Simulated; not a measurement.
A run. Input:

Input:
```yaml
crystal:
  lattice:
    - [3.11821, 0.0, 0.0]
    - [0.0, 3.11821, 0.0]
    - [0.0, 0.0, 4.32161]
  atoms:
    - { symbol: Ta, position: [0.0, 0.0, 0.0] }
    - { symbol: Te, position: [0.5, 0.5, 0.5] }
kpoints:
  mp_grid: { grid: [8, 8, 6] }
basis: { xc_grid: 2 }
hamiltonian:
  xc: pbe
  pseudopotentials: { paw: { folder: ./paw }, kind: paw }
scf:
  occupations: { method: gaussian, width: 0.05 }
relax:
  f_tol: 0.02
  max_steps: 150
  cell: {}
output: { eigenvalues: true }
```

Output (shortened):

```
Pseudopotential: Ta, paw, valence charge 13
Pseudopotential: Te, paw, valence charge 16
Functional definition: PBE
Crystal: 2 atoms, lattice volume = 42.020 Å³
Basis set: ecut = 420 eV, 839 PW (Γ), exchange–correlation on 48×48×60 points (8 copies of the dense FFT grid, shifted against one another)
Bands: 19, of which v1, the nominal top of the filled ones, is band 15 counted from 1 (14 counted from 0)
Symmetry: 16 space group operations
Space group: P4/mmm (ITA 123), of the structure as read, at distance tolerance 3.5e-5 Å
k-points: 60 of 384
SCF 1 converged in 8 iterations: F = -16911.819721 eV  dr2 = 1.02e-8
relax step   1: F+E_penalty+E_count = -16911.81972119 eV  Δ(F+E_penalty+E_count) = +0.000e0 eV  max|allowed force component| = 0.0 eV/Å  Δτ_max = 0.0000 Å  P = +1.721 GPa  Ω = 42.020 Å³  (8 SCF iters, dr2 threshold 1.00e-7 eV, accepted)
Crystal: 2 atoms, lattice volume = 42.508 Å³
Basis set: ecut = 420 eV, 837 PW (Γ), exchange–correlation on 48×48×60 points (8 copies of the dense FFT grid, shifted against one another)
the search or the solves at the SCF's close seem to have found levels that the self-consistency loop had missed (the run counts 1) …
SCF 2 converged in 6 iterations: F = -16912.194016 eV  dr2 = 8.91e-8
relax step   2: F+E_penalty+E_count = -16912.19401596 eV  Δ(F+E_penalty+E_count) = -3.743e-1 eV  max|allowed force component| = 0.0 eV/Å  Δτ_max = 0.0000 Å  P = -2.422 GPa  Ω = 42.508 Å³  energy of the carried Pulay correction = -1.821e-4 eV  (6 SCF iters, …
Crystal: 2 atoms, lattice volume = 41.571 Å³
Basis set: ecut = 420 eV, 829 PW (Γ), exchange–correlation on 48×48×60 points (8 copies of the dense FFT grid, shifted against one another)
the search or the solves at the SCF's close seem to have found levels that the self-consistency loop had missed (the run counts 2) …
SCF 3 converged in 6 iterations: F = -16912.499164 eV  dr2 = 1.12e-9
relax step   3: F+E_penalty+E_count = -16912.49916386 eV  Δ(F+E_penalty+E_count) = -3.051e-1 eV  max|allowed force component| = 0.0 eV/Å  Δτ_max = 0.0000 Å  P = -1.931 GPa  Ω = 41.571 Å³  energy of the carried Pulay correction = -1.415e-6 eV  (6 SCF iters, …
Crystal: 2 atoms, lattice volume = 40.353 Å³
Basis set: ecut = 420 eV, 805 PW (Γ), exchange–correlation on 48×48×60 points (8 copies of the dense FFT grid, shifted against one another)
SCF 4 converged in 6 iterations: F = -16912.729526 eV  dr2 = 3.03e-9
relax step   4: F+E_penalty+E_count = -16912.72952587 eV  Δ(F+E_penalty+E_count) = -2.304e-1 eV  max|allowed force component| = 0.0 eV/Å  Δτ_max = 0.0000 Å  P = +0.137 GPa  Ω = 40.353 Å³  energy of the carried Pulay correction = +2.602e-4 eV  (6 SCF iters, …
Crystal: 2 atoms, lattice volume = 39.805 Å³
Basis set: ecut = 420 eV, 755 PW (Γ), exchange–correlation on 48×48×60 points (8 copies of the dense FFT grid, shifted against one another)
SCF 5 converged in 6 iterations: F = -16912.854028 eV  dr2 = 1.29e-9
relax step   5: F+E_penalty+E_count = -16912.85402802 eV  Δ(F+E_penalty+E_count) = -1.245e-1 eV  max|allowed force component| = 0.000e0 eV/Å  Δτ_max = 0.0000 Å  P = +0.888 GPa  Ω = 39.805 Å³  energy of the carried Pulay correction = +3.483e-4 eV  (6 SCF …
Crystal: 2 atoms, lattice volume = 40.383 Å³
Basis set: ecut = 420 eV, 751 PW (Γ), exchange–correlation on 48×48×60 points (8 copies of the dense FFT grid, shifted against one another)
SCF 6 converged in 6 iterations: F = -16912.860272 eV  dr2 = 9.36e-11
relax step   6: F+E_penalty+E_count = -16912.86027182 eV  Δ(F+E_penalty+E_count) = -6.244e-3 eV  max|allowed force component| = 0.0 eV/Å  Δτ_max = 0.0000 Å  P = -1.284 GPa  Ω = 40.383 Å³  energy of the carried Pulay correction = +1.753e-4 eV  (6 SCF iters, …
Crystal: 2 atoms, lattice volume = 40.018 Å³
SCF 7 converged in 6 iterations: F = -16912.862221 eV  dr2 = 2.42e-10
relax step   7: F+E_penalty+E_count = -16912.86222105 eV  Δ(F+E_penalty+E_count) = -1.949e-3 eV  max|allowed force component| = 0.0 eV/Å  Δτ_max = 0.0000 Å  P = +0.006 GPa  Ω = 40.018 Å³  energy of the carried Pulay correction = +2.731e-4 eV  (6 SCF iters, …
Crystal: 2 atoms, lattice volume = 40.019 Å³
SCF 8 converged in 6 iterations: F = -16912.862444 eV  dr2 = 2.75e-12
relax step   8: F+E_penalty+E_count = -16912.86244436 eV  Δ(F+E_penalty+E_count) = -2.233e-4 eV  max|allowed force component| = 0.0 eV/Å  Δτ_max = 0.0000 Å  P = +0.001 GPa  Ω = 40.019 Å³  energy of the carried Pulay correction = +2.750e-4 eV  (6 SCF iters, …
Crystal: 2 atoms, lattice volume = 40.020 Å³
SCF 9 converged in 6 iterations: F = -16912.862489 eV  dr2 = 1.36e-12
relax step   9: F+E_penalty+E_count = -16912.86248887 eV  Δ(F+E_penalty+E_count) = -4.451e-5 eV  max|allowed force component| = 0.0 eV/Å  Δτ_max = 0.0000 Å  P = +0.002 GPa  Ω = 40.020 Å³  energy of the carried Pulay correction = +2.764e-4 eV  (6 SCF iters, …
Crystal: 2 atoms, lattice volume = 40.020 Å³
Basis set: ecut = 420 eV, 751 PW (Γ), exchange–correlation on 48×48×48 points (8 copies of the dense FFT grid, shifted against one another)
SCF 10 converged in 6 iterations: F = -16912.863418 eV  dr2 = 8.24e-13
relax step  10: F+E_penalty+E_count = -16912.86341760 eV  Δ(F+E_penalty+E_count) = -9.287e-4 eV  max|allowed force component| = 0.0 eV/Å  Δτ_max = 0.0000 Å  P = +0.018 GPa  Ω = 40.020 Å³  stress off target by 4.97e-2 GPa  SCF on the basis re-selected at this …
SCF converged after 6 iterations
Free energy (F): -16912.863418 eV
Harris-Foulkes:  -16912.863418 eV  (|F-HF|=7.28e-12)
Internal energy: -16912.858066 eV  (E = F + TS)
E sigma→0 (E₀):  -16912.860742 eV
Entropy (-TS):   -0.005351 eV (-2.676 meV/atom)
Fermi energy:    17.930583 eV
--- Per-component energies (eV) ---
  E_band       = -262.252326
  E_kinetic    = 568.451915
  E_local      = -1700.954552  (includes V_loc(G=0)·N_el)
  E_nonlocal   = 55.315059
  E_hartree    = 826.874276
  E_xc         = -444.392801
  E_vxc        = -336.831136  (∫ρ·V_xc dr)
  E_paw        = -12977.757883  (= ΣΔE_a)
  E_vpaw       = -501.982326  (= ΣTr[D̂ρ^β])
  E_aug_tail   = 0.000179  (compensation charges beyond the density's cutoff)
  E_ewald      = -3240.394258
  E_smearing   = -0.005351  (= −TS)
  E_closure    = 0.000000  (closes the sum)
  Σ components = -16912.863418   (vs F -16912.863418, Δ=0.00e0)
--- Forces (eV/Å), atoms counted from 1 ---
  atom   1  Ta     0.00000000     0.00000000     0.00000000
  atom   2  Te     0.00000000     0.00000000     0.00000000
  max |Σ_I F_I| component: 0.0 eV/Å
--- Stress (GPa, compression-positive) ---
        0.049718       0.000000       0.000000
        0.000000       0.049718       0.000000
        0.000000       0.000000      -0.044152
  P = ⅓ Tr σ = 0.0184 GPa (0.184 kbar)
--- Band table (eV; the first three rows and the last of 60) ---
  k-point 0: bands = ["-50.5235", "-19.9283", "-19.9278", "-19.9017", "-19.9017", "-19.8995", "-16.9519", "-16.9519", "-16.9466", "3.0731", "15.1315", "15.1384", "16.4285", "16.5049", "16.5049", "19.3473", "19.3473", "19.3671", "20.0093"]
  k-point 1: bands = ["-50.5224", "-19.9276", "-19.9215", "-19.9055", "-19.9055", "-19.8993", "-16.9846", "-16.9457", "-16.9457", "3.4227", "13.2814", "15.3040", "15.9976", "15.9976", "17.0312", "19.4114", "20.1140", "20.1140", "21.6782"]
  k-point 2: bands = ["-50.5202", "-19.9270", "-19.9130", "-19.9130", "-19.9077", "-19.8988", "-17.0596", "-16.9333", "-16.9333", "4.3298", "10.6396", "15.2892", "15.2892", "15.7058", "18.8483", "19.5027", "21.7285", "21.7285", "23.1085"]
  k-point 59: bands = ["-50.5100", "-19.9317", "-19.9317", "-19.9298", "-19.8832", "-19.8815", "-17.0459", "-17.0459", "-17.0345", "7.4906", "11.2531", "11.2531", "11.2543", "19.4559", "19.4559", "19.4666", "21.2041", "21.2212", "22.4806"]
--- Relaxed structure (9 steps of the walk, 9 accepted, 1 SCFs on fresh bases) ---
  F+E_penalty+E_count = -16912.86341760 eV   max|allowed force component| = 0.0 eV/Å   (the final SCF, on the basis selected at the relaxed cell)
  cell:  # Å, volume = 40.0197 Å³
    - [3.4163960046772863, 0.0, 0.0]
    - [0.0, 3.4163960046772863, 0.0]
    - [0.0, 0.0, 3.428763715411663]
  atoms:
    - { symbol: Ta, position: [0.0, 0.0, 0.0] }
    - { symbol: Te, position: [0.5, 0.5, 0.5] }
```

Cost: around 22 core-seconds (rough) on shared cores.

Space group P4/mmm: the relaxed cell is almost cubic (a = 3.416 Å, c = 3.429 Å), close to the CsCl type (Pm-3m). The 8×8×6 k-mesh treats a and c unequally, which can itself leave so small a difference. The start of the workflow was typed in or built on a structure type; neither database checked (COD, Materials Project) lists it. Its standing as an ambient phase is unchecked. Symmetry was held in the PBE relaxation; whether a distortion lowers the energy is not shown. No spin polarisation was allowed. Its formation energy is positive at this level, so the cell may be metastable or incomplete. Scalar-relativistic: spin–orbit coupling is off unless named, which matters more the heavier the elements.

Potentials: the earlier of the program's two PAW sets.

The program is a plane-wave DFT code.
